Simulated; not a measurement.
### Question
Monolayer NbAs$_{4}$Si$_{2}$ (MA2Z4 (prismatic core, outer Z over the empty site)-type, P-6m2 in the vacuum cell, 7 atoms) is relaxed with plane-wave PAW r²SCAN+D4. What in-plane lattice and thickness result?

### Answer
a = 3.665 Å; 9.83 Å between the outermost nuclei.

Electronic character: metallic. Work function: 4.98 eV. Magnetic order: ferromagnetic. Net moment: 0.13 μB per atom. Bader charges: As -1.08 to -0.91, Si +1.32, Nb +1.34 e.

The layer was typed in or built on a layer type; whether it exists free-standing was not checked. The r²SCAN+D4 relaxation kept the symmetry of its start; its stability against distortions is not shown here. Magnetic state: ferromagnetic, the only order run, not a proven ground state. The cell computed holds one magnetic atom, so no antiferromagnetic order was within reach. Other orbital occupations within this spin state were not tried.

Potentials: the later of the program's two PAW sets.
